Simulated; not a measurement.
LiTaS2 in space group P6_3/mmc (No. 194; S on 4f, Ta on 2b, Li on 2a), a = 3.312 Å, b = 3.312 Å, c = 12.639 Å, α = 90.00°, β = 90.00°, γ = 120.00°.

Relaxed with PBE+D3(BJ).

Problem. Decompose the optical modes at the zone centre into irreducible representations, and say which are infrared and Raman allowed.

Solution. Point group 6/mmm: Γ_opt = A1g + 2A2u + 2B1g + 2B2u + E1g + 2E1u + 2E2g + 2E2u. Infrared: A2u, E1u. Raman: A1g, E1g, E2g.

Problem. Assign frequencies (DFPT, PBE+D3(BJ) (plane waves, PAW); without the LO–TO term).

Solution. E2g 53, B1g 82, E2u 225, E1u 254, E1g 285, E2u 322, E2g 333, B2u 339, E1u 348, A2u 359, A1g 383, A2u 392, B1g 395, B2u 486 cm⁻¹.

Subscripts of B labels follow the axes of the standard setting.

The cell is a constructed one: a structure type filled with these elements; the Crystallography Open Database copy checked does not list it. Whether it is the stable phase at ambient conditions was not checked. The PBE+D3(BJ) relaxation kept the symmetry of its start; of distortions, only those at the zone centre were tested. No spin polarisation was allowed. Scalar-relativistic: spin–orbit coupling is off unless named, which matters more the heavier the elements.

Potentials: the later of the program's two PAW sets.
